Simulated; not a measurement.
**KAs$_{4}$BrO$_{6}$: the gap from level to level**

A database entry relaxed whole under r2SCAN at zero pressure (P6/mmm, No. 191):

```xyz
12
Lattice="5.2656 0.0000 0.0000 -2.6328 4.5602 0.0000 0.0000 0.0000 9.0289" Properties=species:S:1:pos:R:3 pbc="T T T"
K     0.0000    0.0000    4.5144
As    0.0000    3.0401    1.8843
As    2.6328    1.5201    1.8843
As    0.0000    3.0401    7.1445
As    2.6328    1.5201    7.1445
Br    0.0000    0.0000    0.0000
O     2.6328    0.0000    2.8576
O     1.3164    2.2801    2.8576
O    -1.3164    2.2801    2.8576
O    -1.3164    2.2801    6.1713
O     1.3164    2.2801    6.1713
O     2.6328    0.0000    6.1713
```

Its volume is 18.07 Å³ an atom, +1.2 % against the entry's 17.86, a cell as deposited in COD (1988).

Single points on this cell with plane-wave PAW DFT (r2SCAN 500 eV, hybrids 420 eV; fermi-dirac occupations of width 0.020 eV; no moments): r2SCAN on a 6×6×4 Γ-centred mesh; HSE06 on a 6×6×2 Γ-centred mesh; PBE0 on a 6×6×2 Γ-centred mesh.

Problem. What does each level give for gap and charges?

Solution. The runs give:

```json
{"level": "r2SCAN", "gap (eV), or kind": "3.58", "pressure (GPa)": "0.0", "Bader charge of K (e)": "+0.91", "Bader charge of As (e)": "+1.76", "Bader charge of Br (e)": "-0.71", "Bader charge of O (e)": "-1.21"}
{"level": "HSE06", "gap (eV), or kind": "4.27", "pressure (GPa)": "-0.5", "Bader charge of K (e)": "+0.91", "Bader charge of As (e)": "+1.80", "Bader charge of Br (e)": "-0.73", "Bader charge of O (e)": "-1.23"}
{"level": "PBE0", "gap (eV), or kind": "4.98", "pressure (GPa)": "-0.5", "Bader charge of K (e)": "+0.91", "Bader charge of As (e)": "+1.80", "Bader charge of Br (e)": "-0.73", "Bader charge of O (e)": "-1.23"}
```

Under r2SCAN the gap is 3.58 eV, over mesh and band path. HSE06 moves it by +0.68 eV and PBE0 by +1.40 eV; PBE0 keeps its exact exchange at long range, which widens the gap over HSE06's by 0.71 eV on their common mesh. The charge on As goes from +1.76 to +1.80 e under HSE06.

Caveats: the relaxation kept the start's symmetry; HSE06 is read on its mesh and at the zone's corners, PBE0 on its mesh alone; hybrid pressures are good to a few tenths of a GPa; no spin-orbit coupling, which narrows gaps of heavier elements; pressure is positive in compression.

Cost: 4 timed runs behind this (inputs of 12 atoms) needed 16 s to 2.7 min of wall time each, on 4 threads of AMD EPYC 9R45 (Zen 5). Launch command: `dft run input.yaml --threads 4 --pin off --max-ram 10240MiB --backend cpu --events-out ev --progress --plain --runs-dir out`. The hosts were shared, and the program was a development build.
